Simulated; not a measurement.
Li₂O:
```xyz
3
Lattice="0.0000 2.3129 2.3129 2.3129 0.0000 2.3129 2.3129 2.3129 0.0000" Properties=species:S:1:pos:R:3 pbc="T T T"
O      0.0000     0.0000     0.0000
Li     3.4693     3.4693     3.4693
Li     1.1564     1.1564     1.1564
```

Relaxed with PBE. Special points in fractions of this cell's reciprocal vectors: Γ (0.000, 0.000, 0.000); X (0.500, 0.000, 0.500); U (0.625, 0.250, 0.625); K (0.375, 0.375, 0.750); L (0.500, 0.500, 0.500); W (0.500, 0.250, 0.750).

Q: List the band energies nearest the valence-band maximum at these points for PBE (plane waves, PAW).

A: In eV from the valence-band maximum; about four levels below and three above (degenerate sets whole), none deeper than 8.9 eV; … stands for higher levels left out; points with the same levels are listed once.

```
k              below             above
-  -----------------  ----------------
Γ     0.00 0.00 0.00            5.24 …
X  -1.60 -1.37 -1.37  4.98 13.50 13.50
U  -2.00 -1.51 -1.08  6.55 11.57 13.27
L  -2.76 -0.44 -0.44       9.19 9.77 …
W  -1.81 -1.48 -1.48      7.17 10.40 …
```

Space group Fm-3m (anti-fluorite). Symmetry was held in the PBE relaxation. The volume moved by -18 % from the start of the relaxation. The volume fell by over 15 % from the filed cell, which may lack light atoms or belong to other conditions.

Potentials: the later of the program's two PAW sets.
